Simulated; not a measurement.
K3Ir2O6, one structure, two calculations

Cell: a measured structure from the Crystallography Open Database (COD), its atoms then relaxed with PBE in this cell.

```cif
data_K3Ir2O6
_symmetry_space_group_name_H-M 'R-3:H'
_symmetry_Int_Tables_number 148
_cell_length_a 10.7907
_cell_length_b 10.7907
_cell_length_c 10.5055
_cell_angle_alpha 90.000
_cell_angle_beta 90.000
_cell_angle_gamma 120.000
loop_
_atom_site_label
_atom_site_type_symbol
_atom_site_symmetry_multiplicity
_atom_site_Wyckoff_symbol
_atom_site_fract_x
_atom_site_fract_y
_atom_site_fract_z
K K 18 f 0.7044 0.6417 0.5081
Ir7 Ir 3 a 0.0000 0.0000 0.0000
Ir8 Ir 3 b 0.0000 0.0000 0.5000
Ir9 Ir 6 c 0.0000 0.0000 0.2500
O11 O 18 f 0.8175 0.4626 0.4576
O17 O 18 f 0.0295 0.1534 0.3748
```

One atom of each set is listed; the run and its k-mesh use a cell of 22 atoms with edges of 7.15, 7.15, 7.15 Å.

First run. Computed with an electronic-structure code: DFT, PBE, plane waves and PAW, scalar-relativistic, 420 eV cutoff, Γ-centred 5×5×5 k-points, Fermi–Dirac smearing 0.05 eV.

```json
{"site": "K", "V_zz (10²¹ V/m²)": "2.49", "η": "0.90"}
{"site": "Ir7", "V_zz (10²¹ V/m²)": "12.41", "η": "0.00"}
{"site": "Ir8", "V_zz (10²¹ V/m²)": "10.92", "η": "0.00"}
{"site": "Ir9", "V_zz (10²¹ V/m²)": "12.08", "η": "0.00"}
{"site": "O11", "V_zz (10²¹ V/m²)": "-7.76", "η": "0.25"}
{"site": "O17", "V_zz (10²¹ V/m²)": "-7.94", "η": "0.20"}
```

Second run. The same atoms and settings, except that the functional is r2SCAN and the cutoff is 500 eV.

Problem. What does the second run give?

Solution. 

| site | V_zz | η | change of V_zz |
| --- | --- | --- | --- |
| K | 2.63 | 0.87 | +0.14 |
| Ir7 | 11.27 | 0.00 | -1.14 |
| Ir8 | 10.21 | 0.00 | -0.71 |
| Ir9 | 10.99 | 0.00 | -1.09 |
| O11 | -7.94 | 0.28 | -0.18 |
| O17 | -8.02 | 0.23 | -0.08 |

The largest change of V_zz is on Ir7, from 12.41 to 11.27. In per cent, |V_zz| changes by +6 on K, -9 to -7 on Ir, +1 to +2 on O (all sites that start above 2).

With no gap above 0.1 eV, as in a metal, the gradients can converge slowly in k. Spin–orbit coupling is left out, which by the program's warning shifts gradients at and beside heavy atoms such as Ir by some per cent, and by up to a factor of two. Semilocal functionals can leave a metal where correlation in the d or f shell opens a gap in the real compound, and that would change the values at and beside Ir.
For the second run: The largest force is 0.4 eV/Å, so the atoms aren't at the calculated equilibrium and relaxing them would move these values.

Of two timed runs behind this (inputs of 22 atoms), the shorter took 82 s of wall time and the longer 90 s, on 2 threads of Arm Neoverse V2. Launch command: `dft run input.yaml --threads 2 --pin off --max-ram 5120MiB --backend cpu --events-out ev --progress --plain --runs-dir out`. The hosts were shared, and the program was a development build.
